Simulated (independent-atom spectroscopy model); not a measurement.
Simulated ion backscattering from a thin film (Rutherford cross sections with L'Ecuyer screening, mean atomic weights, no energy loss or resonances); ideal resolution, and atoms about as light as the ion give no peak. Conditions: 2 MeV ⁴He ions, scattering angle 170°.

Task: Which composition gives this spectrum?

```
energy (keV)  relative intensity
         505                0.97
        1816               100.0
```

In this model the signal per atom, relative to the largest, is 0.00645 for the peak at 505, 1.00 for the peak at 1816.

A. Ho₂C₅
B. Ho₂C
C. Ho₂C₃
D. Ho₃C

Result: C. Assignments: 505 C, 1816 Ho. Intensity over signal per atom gives C 0.97/0.00645 ≈ 150, Ho 100.0/1.00 ≈ 100, in the ratio 3 : 2.
